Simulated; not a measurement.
A run. Input:

Input:
```yaml
crystal:
  lattice:
    - [-1.635021154, 1.635021154, 1.635021154]
    - [1.635021154, -1.635021154, 1.635021154]
    - [1.635021154, 1.635021154, -1.635021154]
  atoms:
    - { symbol: Nb, position: [0.0, 0.0, 0.0] }
kpoints:
  mp_grid: { grid: [17, 17, 17] }
  band_path:
    path:
      - [[0.0, 0.0, 0.0], [0.5, -0.5, 0.5], [0.0, 0.0, 0.5], [0.0, 0.0, 0.0], [0.25, 0.25, 0.25], [0.5, -0.5, 0.5]]  # Γ-H-N-Γ-P-H
      - [[0.25, 0.25, 0.25], [0.0, 0.0, 0.5]]  # P-N
    npoints: 18
basis: { xc_grid: 2 }
hamiltonian:
  xc: pbesol
  pseudopotentials: { paw: { folder: ./paw }, kind: paw }
scf:
  n_extra_bands: 8
  convergence: { dr2_threshold: 0.0000000001 }
  occupations: { method: gaussian, width: 0.1 }
checkpoint: { write: metal.run }
output:
  forces: true
  stress: true
  eigenvalues: true
  cutoff_correction: 700 eV
  dos:
    e_range: [-15.0, 12.0]
    de: 0.05
    nscf_kmesh: { grid: [27, 27, 27] }
    projected: { site_lists: { cell: [Nb] } }
```

Output (shortened):

```
Pseudopotential: Nb, paw, valence charge 13
Functional definition: PBEsol
Crystal: 1 atoms, lattice volume = 17.484 Å³
Basis set: ecut = 420 eV, 321 PW (Γ), exchange–correlation on 40×40×40 points (8 copies of the dense FFT grid, shifted against one another)
Bands: 15, of which v1, the nominal top of the filled ones, is band 7 counted from 1 (6 counted from 0)
Symmetry: 48 space group operations
Space group: Im-3m (ITA 229), of the structure as read, at distance tolerance 2.6e-5 Å
k-points: 165 of 4913
SCF iter   1: F=—  HF=-4495.978911 eV  |F-HF|=—  |Δ(HF+E_count)|=         —  Δρ=8.05e-2  dr2=1.23e0  ethr=3.10e-3  ⟨swp⟩=5.0  Hψ=12750  notcnv=0  defer=15
preconditioner: auto → none
SCF iter   2: F=—  HF=-4495.497728 eV  |F-HF|=—  |Δ(HF+E_count)|=   4.81e-1  Δρ=2.57e-2  dr2=5.01e-2  ethr=3.10e-3  ⟨swp⟩=2.9  Hψ=5816  notcnv=0  defer=414
SCF iter   3: F=—  HF=-4495.487926 eV  |F-HF|=—  |Δ(HF+E_count)|=   9.80e-3  Δρ=9.49e-3  dr2=5.64e-3  ethr=3.85e-4  ⟨swp⟩=1.1  Hψ=2083  notcnv=0  defer=414
SCF iter   4: F=—  HF=-4495.487239 eV  |F-HF|=—  |Δ(HF+E_count)|=   6.87e-4  Δρ=3.48e-4  dr2=5.63e-6  ethr=4.34e-5  ⟨swp⟩=1.3  Hψ=2264  notcnv=0  defer=414
SCF iter   5: F=—  HF=-4495.487257 eV  |F-HF|=—  |Δ(HF+E_count)|=   1.73e-5  Δρ=7.16e-5  dr2=2.50e-7  ethr=4.33e-8  ⟨swp⟩=2.2  Hψ=3101  notcnv=0  defer=414
SCF iter   6: F=—  HF=-4495.487257 eV  |F-HF|=—  |Δ(HF+E_count)|=   4.07e-7  Δρ=8.58e-6  dr2=4.02e-9  ethr=1.93e-9  ⟨swp⟩=2.1  Hψ=2663  notcnv=0  defer=414
SCF iter   7: F=-4495.487257 eV  HF=-4495.487257 eV  |F-HF|=2.73e-12  |Δ(HF+E_count)|=   1.87e-9  Δρ=2.41e-7  dr2=2.38e-12  ethr=1.00e-12  ⟨swp⟩=9.0  Hψ=10599  notcnv=0
SCF 1 converged in 7 iterations: F = -4495.487257 eV  dr2 = 2.38e-12
NSCF: frozen V_eff on 110 k-points
NSCF: frozen V_eff on 560 k-points
SCF converged after 7 iterations
Free energy (F): -4495.487257 eV
Harris-Foulkes:  -4495.487257 eV  (|F-HF|=2.73e-12)
Internal energy: -4495.480182 eV  (E = F + TS)
E sigma→0 (E₀):  -4495.483719 eV
Entropy (-TS):   -0.007075 eV (-7.075 meV/atom)
Estimated correction to a cutoff of 700 eV: -0.000316 eV
Fermi energy:    18.272194 eV
--- Per-component energies (eV) ---
  E_band       = -60.117697
  E_kinetic    = 374.485820
  E_local      = -630.761124  (includes V_loc(G=0)·N_el)
  E_nonlocal   = 96.864534
  E_hartree    = 209.598566
  E_xc         = -165.125177
  E_vxc        = -200.747727  (∫ρ·V_xc dr)
  E_paw        = -3026.586917  (= ΣΔE_a)
  E_vpaw       = -119.156376  (= ΣTr[D̂ρ^β])
  E_aug_tail   = 0.000040  (compensation charges beyond the density's cutoff)
  E_ewald      = -1354.144633
  E_core_change = 0.188710  (= ΣΔE_core)
  E_smearing   = -0.007075  (= −TS)
  E_closure    = 0.000000  (closes the sum)
  Σ components = -4495.487257   (vs F -4495.487257, Δ=0.00e0)
  [band-id]    e_kinetic+e_local+e_nonlocal+2·e_hartree+e_vxc+e_vpaw+e_augmentation_tail = -60.117701   (vs E_band -60.117697, Δ=-4.19e-6)
--- Forces (eV/Å), atoms counted from 1 ---
  atom   1  Nb     0.00000000     0.00000000     0.00000000
  max |Σ_I F_I| component: 0.0 eV/Å
--- Stress (GPa, compression-positive) ---
       -0.002705       0.000000       0.000000
        0.000000      -0.002705       0.000000
        0.000000       0.000000      -0.002705
  P = ⅓ Tr σ = -0.0027 GPa (-0.027 kbar)
--- Band table (eV; the first three rows and the last of 165) ---
  k-point 0: bands = ["-35.9298", "-11.1898", "-11.1898", "-11.1898", "12.2882", "18.6309", "18.6309", "18.6309", "21.6402", "21.6402", "32.4766", "32.4766", "32.4766", "43.7855", "43.7855"]
  k-point 1: bands = ["-35.9205", "-11.2449", "-11.2064", "-11.1903", "12.4368", "18.5378", "18.6094", "18.7740", "21.4933", "21.6399", "32.6015", "32.7310", "32.8276", "42.4808", "43.2896"]
  k-point 2: bands = ["-35.8940", "-11.4008", "-11.2537", "-11.1918", "12.8586", "18.2834", "18.5158", "19.1971", "21.1954", "21.6477", "32.9054", "33.4684", "33.6991", "40.7065", "42.1845"]
  k-point 164: bands = ["-35.4578", "-12.2144", "-12.2041", "-12.2041", "14.4007", "14.4274", "23.8191", "23.8191", "24.0511", "27.3824", "27.9575", "27.9575", "37.5817", "39.4002", "39.4940"]
```

Cost: very roughly 9 core-seconds on shared cores.

The PBEsol relaxation kept the symmetry of its start. The run is not spin-polarised. Spin–orbit coupling is left out wherever it is not named.

Potentials: the earlier of the program's two PAW sets. The files were generated under PBE; for other functionals the program regenerates the frozen cores, and for LDA and PBEsol the local potential too.

The program is a plane-wave DFT code.
